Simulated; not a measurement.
NaF in space group P6_3/mmc (No. 194; Na on 2d, F on 2c) under volume change, plane-wave PAW PBEsol, shape and atoms relaxed at each volume.

```csv
V (Å³/atom),E − E(relaxed) (meV/atom),P (GPa),gap on the k-mesh (eV)
13.684,17.4,4.49,5.86
14.135,7.3,2.74,5.76
14.586,1.7,1.25,5.66
15.037,0.0,0.00,5.57
15.488,1.5,-1.05,5.49
15.939,5.7,-1.94,5.41
16.391,12.3,-2.70,5.33
```

Task: What does a third-order Birch–Murnaghan fit give for V₀, B₀ and B′?

Result: V₀ = 15.04 Å³/atom, B₀ = 38.2 GPa, B′ = 4.6.

Task: How does the gap respond to pressure near equilibrium?

Result: dE_g/d ln V ≈ -2.9 eV, so dE_g/dP = −(dE_g/d ln V)/B₀ ≈ 77 meV/GPa (for the gap sampled on this mesh).

The start of the workflow was typed in or built on a structure type; neither database checked (COD, Materials Project) lists it. It is not the phase usual at ambient conditions (space group No. 225). The PBEsol relaxation kept the symmetry of its start; phonons on a q-mesh show no instability.

Potentials: the later of the program's two PAW sets.
